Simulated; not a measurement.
Input file for the program:

Input:
```yaml
crystal:
  lattice:
    - [7.8112540193, 0.0, 0.0]
    - [-3.9056270097, 6.7647444161, 0.0]
    - [0.0, 0.0, 5.311068109]
  atoms:
    - { symbol: Ti, position: [0.6666666667, 0.3333333333, 0.7398213306] }
    - { symbol: Ti, position: [0.6666666667, 0.3333333333, 0.2601786694] }
    - { symbol: Ti, position: [0.3333333333, 0.6666666667, 0.7398213306] }
    - { symbol: Ti, position: [0.3333333333, 0.6666666667, 0.2601786694] }
    - { symbol: Ti, position: [0.7496024294, 0.7496024294, 0.5] }
    - { symbol: Ti, position: [0.0, 0.2503975706, 0.5] }
    - { symbol: Ti, position: [0.2503975706, 0.0, 0.5] }
    - { symbol: Ti, position: [0.2397990287, 0.2397990287, 0.0] }
    - { symbol: Ti, position: [0.0, 0.7602009713, 0.0] }
    - { symbol: Ti, position: [0.7602009713, 0.0, 0.0] }
    - { symbol: Ga, position: [0.3862953273, 0.3862953273, 0.5] }
    - { symbol: Ga, position: [0.0, 0.6137046727, 0.5] }
    - { symbol: Ga, position: [0.6137046727, 0.0, 0.5] }
    - { symbol: Sb, position: [0.6027174352, 0.6027174352, 0.0] }
    - { symbol: Sb, position: [0.0, 0.3972825648, 0.0] }
    - { symbol: Sb, position: [0.3972825648, 0.0, 0.0] }
kpoints:
  mp_grid: { grid: [6, 6, 8] }
  band_path:
    path:
      - [[0.0, 0.0, 0.0], [0.5, 0.0, 0.0], [0.3333333333, 0.3333333333, 0.0], [0.0, 0.0, 0.0], [0.0, 0.0, 0.5], [0.5, 0.0, 0.5], [0.3333333333, 0.3333333333, 0.5], [0.0, 0.0, 0.5]]  # Γ-M-K-Γ-A-L-H-A
      - [[0.5, 0.0, 0.5], [0.5, 0.0, 0.0]]  # L-M
      - [[0.3333333333, 0.3333333333, 0.5], [0.3333333333, 0.3333333333, 0.0]]  # H-K
    npoints: 7
hamiltonian:
  xc: r2scan
  pseudopotentials: { kind: paw }
scf:
  n_extra_bands: 32
  convergence: { dr2_threshold: 0.0000000001 }
  occupations: { method: gaussian, width: 0.05 }
checkpoint: { write: metal.run }
output:
  forces: true
  stress: true
  eigenvalues: true
  cutoff_correction: 700 eV
  dos:
    e_range: [-15.0, 12.0]
    de: 0.05
    nscf_kmesh: { grid: [9, 9, 12] }
    projected: { site_lists: { cell: [Ga, Sb, Ti] } }
```

Output (shortened):

```
Pseudopotential: Ti, paw, valence charge 12
Pseudopotential: Ga, paw, valence charge 13
Pseudopotential: Sb, paw, valence charge 15
Functional definition: r2SCAN
Crystal: 16 atoms, lattice volume = 280.643 Å³
Basis set: ecut = 500 eV, 7093 PW (Γ), exchange–correlation on 240×240×160 points (64 copies of the dense FFT grid, shifted against one another)
Bands: 134, of which v1, the nominal top of the filled ones, is band 102 counted from 1 (101 counted from 0)
Symmetry: 12 space group operations
Space group: P-62m (ITA 189), of the structure as read, at distance tolerance 6.5e-5 Å
k-points: 35 of 288 (time reversal used)
SCF iter   1: F=—  HF=-55920.597319 eV  |F-HF|=—  |Δ(HF+E_count)|=         —  Δρ=1.72e-2  dr2=1.35e0  dr2_τ=1.43e-1  ethr=1.77e-3  ⟨swp⟩=6.0  Hψ=19048  notcnv=0  defer=9
preconditioner: auto → Kerker (q_TF=auto, 2.587 Å⁻¹)
SCF iter   2: F=—  HF=-55920.722808 eV  |F-HF|=—  |Δ(HF+E_count)|=   1.25e-1  Δρ=8.33e-3  dr2=3.32e-1  dr2_τ=2.76e-2  ethr=6.59e-4  ⟨swp⟩=2.4  Hψ=7469  notcnv=0  defer=876
SCF iter   3: F=—  HF=-55920.714076 eV  |F-HF|=—  |Δ(HF+E_count)|=   8.73e-3  Δρ=4.84e-3  dr2=1.73e-1  dr2_τ=7.12e-3  ethr=1.63e-4  ⟨swp⟩=2.1  Hψ=4852  notcnv=0  defer=876
SCF iter   4: F=—  HF=-55920.709577 eV  |F-HF|=—  |Δ(HF+E_count)|=   4.50e-3  Δρ=2.35e-3  dr2=3.20e-2  dr2_τ=5.70e-4  ethr=8.49e-5  ⟨swp⟩=2.0  Hψ=4277  notcnv=0  defer=876
SCF iter   5: F=—  HF=-55920.710993 eV  |F-HF|=—  |Δ(HF+E_count)|=   1.42e-3  Δρ=8.15e-4  dr2=4.71e-3  dr2_τ=8.99e-5  ethr=1.57e-5  ⟨swp⟩=2.0  Hψ=5703  notcnv=0  defer=876
SCF iter   6: F=—  HF=-55920.710630 eV  |F-HF|=—  |Δ(HF+E_count)|=   3.63e-4  Δρ=2.80e-4  dr2=5.69e-4  dr2_τ=8.05e-6  ethr=2.31e-6  ⟨swp⟩=2.0  Hψ=5458  notcnv=0  defer=876
SCF iter   7: F=—  HF=-55920.710720 eV  |F-HF|=—  |Δ(HF+E_count)|=   9.01e-5  Δρ=4.31e-4  dr2=1.15e-3  dr2_τ=3.83e-5  ethr=2.79e-7  ⟨swp⟩=2.0  Hψ=4816  notcnv=0  defer=876
SCF iter   8: F=—  HF=-55920.710645 eV  |F-HF|=—  |Δ(HF+E_count)|=   7.56e-5  Δρ=7.60e-5  dr2=3.37e-5  dr2_τ=9.78e-7  ethr=2.79e-7  ⟨swp⟩=2.0  Hψ=4522  notcnv=0  defer=876
SCF iter  15: F=-55920.710368 eV  HF=-55920.710368 eV  |F-HF|=7.28e-12  |Δ(HF+E_count)|=  6.55e-11  Δρ=8.92e-8  dr2=2.29e-11  dr2_τ=9.17e-13  ethr=1.00e-12  ⟨swp⟩=10.0  Hψ=21694  notcnv=0
SCF 1 converged in 15 iterations: F = -55920.710368 eV  dr2 = 2.29e-11
NSCF: frozen V_eff on 66 k-points
NSCF: frozen V_eff on 84 k-points
SCF converged after 15 iterations
Free energy (F): -55920.710368 eV
Harris-Foulkes:  -55920.710368 eV  (|F-HF|=7.28e-12)
Internal energy: -55920.698380 eV  (E = F + TS)
E sigma→0 (E₀):  -55920.704374 eV
Entropy (-TS):   -0.011988 eV (-0.749 meV/atom)
Estimated correction to a cutoff of 700 eV: -0.032173 eV
Fermi energy:    13.787022 eV
--- Per-component energies (eV) ---
  E_band       = -2003.928389
  E_kinetic    = 3704.355155
  E_local      = -17475.804065  (includes V_loc(G=0)·N_el)
  E_nonlocal   = 2445.975579
  E_hartree    = 7812.444627
  E_xc         = -1509.715771
  E_vxc        = -1831.844121  (∫ρ·V_xc dr)
  E_paw        = -30383.888351  (= ΣΔE_a)
  E_vpaw       = -4594.036293  (= ΣTr[D̂ρ^β])
  E_aug_tail   = 0.000809  (compensation charges beyond the density's cutoff)
  E_vtau       = 122.535359  (kinetic-family band-sum trace: ∫τ·v_τ [+ j·A + Jᵃ·Aᵃ] dr)
  E_ewald      = -20511.090693
  E_core_change = -2.975670  (= ΣΔE_core)
  E_smearing   = -0.011988  (= −TS)
  E_closure    =  0.000000  (closes the sum)
  Σ components = -55920.710368   (vs F -55920.710368, Δ=0.00e0)
  [band-id]    e_kinetic+e_local+e_nonlocal+2·e_hartree+e_vxc+e_vpaw+e_augmentation_tail+e_vtau = -2003.928324   (vs E_band -2003.928389, Δ=6.43e-5)
--- Forces (eV/Å), atoms counted from 1 ---
  atom   1  Ti     0.00000000     0.00000000     0.00122632
  atom   2  Ti     0.00000000     0.00000000    -0.00122632
  atom   3  Ti     0.00000000     0.00000000     0.00122632
  atom   4  Ti     0.00000000     0.00000000    -0.00122632
  atom   5  Ti    -0.00001854    -0.00003211     0.00000000
  atom   6  Ti    -0.00001854     0.00003211     0.00000000
  atom   7  Ti     0.00003708     0.00000000     0.00000000
  atom   8  Ti    -0.00004377    -0.00007581     0.00000000
  atom   9  Ti    -0.00004377     0.00007581     0.00000000
  atom  10  Ti     0.00008753     0.00000000     0.00000000
  atom  11  Ga    -0.00010786    -0.00018682     0.00000000
  atom  12  Ga    -0.00010786     0.00018682     0.00000000
  atom  13  Ga     0.00021573     0.00000000     0.00000000
  atom  14  Sb     0.00103500     0.00179267     0.00000000
  atom  15  Sb     0.00103500    -0.00179267     0.00000000
  atom  16  Sb    -0.00207000     0.00000000     0.00000000
  max |Σ_I F_I| component: 3.79e-17 eV/Å
--- Stress (GPa, compression-positive) ---
       -0.004362       0.000000       0.000000
        0.000000      -0.004362       0.000000
        0.000000       0.000000       0.000564
  P = ⅓ Tr σ = -0.0027 GPa (-0.027 kbar)
--- Band table (eV; the first three rows and the last of 35) ---
  k-point 0: bands = ["-45.8033", "-45.7921", "-45.7921", "-45.7758", "-45.7739", "-45.7739", "-45.2509", "-45.2508", "-45.1222", "-45.1221", "-21.1002", "-21.0878", "-21.0656", "-21.0656", "-21.0385", "-21.0385", "-21.0187", "-20.9856", "-20.9856", …
  k-point 1: bands = ["-45.8028", "-45.7919", "-45.7919", "-45.7763", "-45.7741", "-45.7741", "-45.2468", "-45.2467", "-45.1264", "-45.1264", "-21.1009", "-21.0828", "-21.0728", "-21.0728", "-21.0320", "-21.0320", "-21.0184", "-20.9836", "-20.9836", …
  k-point 2: bands = ["-45.8014", "-45.7914", "-45.7914", "-45.7777", "-45.7745", "-45.7745", "-45.2354", "-45.2354", "-45.1381", "-45.1380", "-21.1013", "-21.0837", "-21.0837", "-21.0707", "-21.0227", "-21.0227", "-21.0192", "-20.9907", "-20.9907", …
  k-point 34: bands = ["-45.7989", "-45.7908", "-45.7908", "-45.7798", "-45.7754", "-45.7754", "-45.2114", "-45.2114", "-45.1624", "-45.1624", "-21.1039", "-21.0885", "-21.0885", "-21.0429", "-21.0365", "-21.0106", "-21.0106", "-21.0011", "-21.0011", …
```

Cost: about 17 core-minutes (a rough figure) on shared cores.

The first step of the workflow began from a Materials Project structure, measured or hypothetical; the Crystallography Open Database copy checked does not list it. With Ga and Sb taken as one species the cell has the higher symmetry P6_3/mcm, so it may be an ordered model of a mixed-site phase. Its standing as an ambient phase is unchecked. The r²SCAN relaxation kept the symmetry of its start; its stability against distortions is not shown here. The run is not spin-polarised. Scalar-relativistic: spin–orbit coupling is off unless named, which matters more the heavier the elements.

Potentials: the later of the program's two PAW sets.

The program is a plane-wave DFT code.
